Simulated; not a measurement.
# Polymorphs of Cu₃Re

All numbers below come from DFT PBE, scalar-relativistic, plane waves, PAW. All cells share a 420 eV cutoff and Γ-centred k meshes spaced at most about 0.3 Å⁻¹ (about 0.25 or finer for metals, 2π included). No spin polarisation.

Formation energies are uncorrected and refer to the elements' standard structures at the same level.

Temperature and zero-point effects are left out. Larger cells and other orderings weren't all tried, so the list isn't exhaustive. These runs have no spin–orbit coupling, which can matter for Re.

Invented guesses were relaxed alike, and ends that match in structure were merged. ΔE counts from the first row. Coordination counts all near atoms (those within 1.25 times the shortest distance at each site; a slash parts the counts of unlike sites). The ends were matched against large subsets of the Crystallography Open Database and the Materials Project, so a missing match doesn't prove that a structure is unreported.

| # | reached from | type and space group | atoms | Å³/atom | coordination | ΔE (meV/atom) | gap on mesh (eV) | in databases |
| --- | --- | --- | --- | --- | --- | --- | --- | --- |
| 1 | random cell | P4/mmm (No. 123) | 4 | 12.8 | Cu 12, Re 12 | 0 | 0.00 | no match |
| 2 | Cu3Au (L1_2) type (Pm-3m) | Cu3Au (L1_2), Pm-3m (No. 221) | 4 | 12.8 | Cu 12, Re 12 | 317 | 0.00 | no match |
| 3 | Li3N type (P6/mmm) | Li3N, P6/mmm (No. 191) | 4 | 19.2 | Cu 2/6, Re 8 | 1069 | 0.00 | no match |

The lowest: Space group P4/mmm (No. 123), tetragonal, a = 2.607 Å, c = 7.507 Å. Cu on a site of symmetry 4mm is surrounded by 8 Cu at 2.57–2.61 Å and 4 Re at 2.69 Å; Cu on a site of symmetry 4/mmm has 12 Cu at 2.57–2.61 Å; around Re lie 4 Re at 2.61 Å and 8 Cu at 2.69 Å. Its energy over the elements is +0.19 eV/atom. The separate elements lie lower, so it is unstable against them. An observed structure of this formula, if there is one, may be missing.

```cif
data_structure
_symmetry_space_group_name_H-M 'P4/mmm'
_symmetry_Int_Tables_number 123
_cell_length_a 2.6071
_cell_length_b 2.6071
_cell_length_c 7.5067
_cell_angle_alpha 90.000
_cell_angle_beta 90.000
_cell_angle_gamma 90.000
_cell_volume 51.02
loop_
_atom_site_label
_atom_site_type_symbol
_atom_site_symmetry_multiplicity
_atom_site_Wyckoff_symbol
_atom_site_fract_x
_atom_site_fract_y
_atom_site_fract_z
_atom_site_occupancy
Cu1 Cu 2 h 0.50000 0.50000 0.23831 1
Cu2 Cu 1 a 0.00000 0.00000 0.00000 1
Re1 Re 1 b 0.00000 0.00000 0.50000 1
```

The second: Space group Pm-3m (No. 221), cubic, a = 3.713 Å. Cu is surrounded by 4 Re at 2.63 Å and 8 Cu at 2.63 Å; Re has 12 Cu at 2.63 Å. Counting all near atoms, the first and the second both have Cu 12, Re 12. Cells relaxed within their symmetry can be saddle points.

```xyz
4
Lattice="3.7133 0.0000 0.0000 0.0000 3.7133 0.0000 0.0000 0.0000 3.7133" Properties=species:S:1:pos:R:3 pbc="T T T"
Cu    0.0000    1.8567    1.8567
Cu    1.8567    0.0000    1.8567
Cu    1.8567    1.8567    0.0000
Re    0.0000    0.0000    0.0000
```

Some types were kept out of the candidates beforehand, so the set may lack a known form.
